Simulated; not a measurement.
# BiF3-type RaSn3

Computed with an electronic-structure code (plane waves, PAW, 600 eV cutoff): PBEsol, scalar-relativistic, no spin polarisation, Γ-centred 8×8×8 mesh, 0.05 eV Gaussian smearing; PAW files: the program's generated set soft_2.

```xyz
4
Lattice="0.0000 3.9875 3.9875 3.9875 0.0000 3.9875 3.9875 3.9875 0.0000" Properties=species:S:1:pos:R:3 pbc="T T T"
Ra    0.0000    0.0000    0.0000
Sn    3.9875    3.9875    3.9875
Sn    1.9938    1.9938    1.9938
Sn    5.9813    5.9813    5.9813
```

The structure was built from a prototype; whether the compound forms in it isn't claimed.

Which orbitals carry the states at the Fermi level, and how many states are there?

Within 0.1 eV of it: Sn 5p 82 %, Sn 5s 13 % (shares among the projected shells). The density of states at the Fermi level is about 3.6 states/eV per cell, averaged over 0.3 eV.

Density of states (tetrahedra, averaged over 0.4 eV; states/eV per cell of 4 atoms; energy in eV from the Fermi level; projections on Löwdin-orthogonalised atomic orbitals, summed over sites):

| E | total | Sn 5p | Sn 5s | Ra 7s | Ra 6p | Ra 6s |
| --- | --- | --- | --- | --- | --- | --- |
| -5.65 | 1.11 | 0.16 | 0.91 | 0.01 | 0.01 | 0.00 |
| -5.25 | 0.54 | 0.07 | 0.45 | 0.01 | 0.00 | 0.00 |
| -4.85 | 0.22 | 0.03 | 0.19 | 0.00 | 0.00 | 0.00 |
| -4.45 | 0.08 | 0.01 | 0.08 | 0.00 | 0.00 | 0.00 |
| -4.05 | 0.00 | 0.00 | 0.00 | 0.00 | 0.00 | 0.00 |
| -3.65 | 0.12 | 0.10 | 0.00 | 0.01 | 0.00 | 0.00 |
| -3.25 | 0.79 | 0.65 | 0.04 | 0.06 | 0.01 | 0.02 |
| -2.85 | 1.77 | 1.50 | 0.09 | 0.08 | 0.05 | 0.02 |
| -2.45 | 4.20 | 3.83 | 0.10 | 0.02 | 0.12 | 0.01 |
| -2.05 | 2.77 | 2.38 | 0.19 | 0.03 | 0.07 | 0.01 |
| -1.65 | 2.10 | 1.68 | 0.25 | 0.04 | 0.04 | 0.01 |
| -1.25 | 2.10 | 1.70 | 0.24 | 0.02 | 0.03 | 0.00 |
| -0.85 | 1.94 | 1.50 | 0.24 | 0.05 | 0.03 | 0.00 |
| -0.45 | 1.94 | 1.56 | 0.17 | 0.04 | 0.03 | 0.00 |
| -0.05 | 3.39 | 2.55 | 0.38 | 0.08 | 0.06 | 0.01 |
| 0.35 | 2.80 | 2.19 | 0.27 | 0.04 | 0.04 | 0.00 |
| 0.75 | 2.61 | 2.07 | 0.17 | 0.03 | 0.02 | 0.00 |
| 1.15 | 2.38 | 1.92 | 0.13 | 0.02 | 0.03 | 0.00 |
| 1.55 | 2.98 | 2.14 | 0.11 | 0.09 | 0.02 | 0.00 |
| 1.95 | 3.83 | 2.42 | 0.07 | 0.14 | 0.02 | 0.00 |
| 2.35 | 4.10 | 2.72 | 0.08 | 0.04 | 0.04 | 0.00 |
| 2.75 | 3.52 | 2.31 | 0.05 | 0.03 | 0.03 | 0.00 |
| 3.15 | 2.92 | 1.88 | 0.04 | 0.06 | 0.01 | 0.00 |
| 3.55 | 1.41 | 0.55 | 0.01 | 0.03 | 0.00 | 0.00 |
| 3.95 | 1.30 | 0.22 | 0.01 | 0.03 | 0.00 | 0.00 |
| 4.35 | 1.58 | 0.29 | 0.01 | 0.05 | 0.00 | 0.00 |
| 4.75 | 2.39 | 0.34 | 0.02 | 0.14 | 0.00 | 0.01 |
| 5.15 | 3.92 | 0.47 | 0.04 | 0.32 | 0.00 | 0.01 |

Spin–orbit coupling, which matters for such heavy elements, is left out.

The PBEsol single point behind this (4 atoms in its input) took 49 s of wall time on 4 threads (processor not recorded). The program was a development build.
